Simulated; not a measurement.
BN in space group P6_222 (No. 180; B on 3d, N on 3c) at seven volumes, PBE in a plane-wave PAW code, shape and atoms relaxed at each. One row is withheld.

```tsv
V (Å³/atom)	P (GPa)	gap on the k-mesh (eV)
5.215	42.06	3.81
5.387	25.96	3.77
5.559	?	?
5.731	0.00	3.70
5.903	-10.42	3.66
6.075	-19.45	3.62
6.246	-27.26	3.58
```

Fit the shown pressures and predict the withheld one.

P = (3/2)B₀(x^(7/2) − x^(5/2))[1 + (3/4)(B′ − 4)(x − 1)] with x = (V₀/V)^(2/3). Least squares on the six rows gives V₀ = 5.731 Å³/atom, B₀ = 373 GPa, B′ = 3.79. At V = 5.559, x = 1.0205 and P = 12.04 GPa. The run itself gave 12.05 GPa.

Do the same for the gap.

A parabola in y = ln(V/V₀) gives E_g = 3.70 + (-1.3)y + (-1)y² eV; at y = -0.0305 that is 3.74 eV. The run gave 3.73 eV.

A made-up cell: these elements were put on the sites of a structure type; neither database checked (COD, Materials Project) lists it. It is none of the well-known phases of BN: layered hexagonal (space group No. 194, the usual one at ambient conditions), wurtzite (No. 186) or zincblende (No. 216). Symmetry was held in the PBE relaxation; whether a distortion lowers the energy is not shown. Each atom has four neighbours of the other element in a three-dimensional bonded network, in line with the high bulk modulus.

Potentials: the later of the program's two PAW sets.
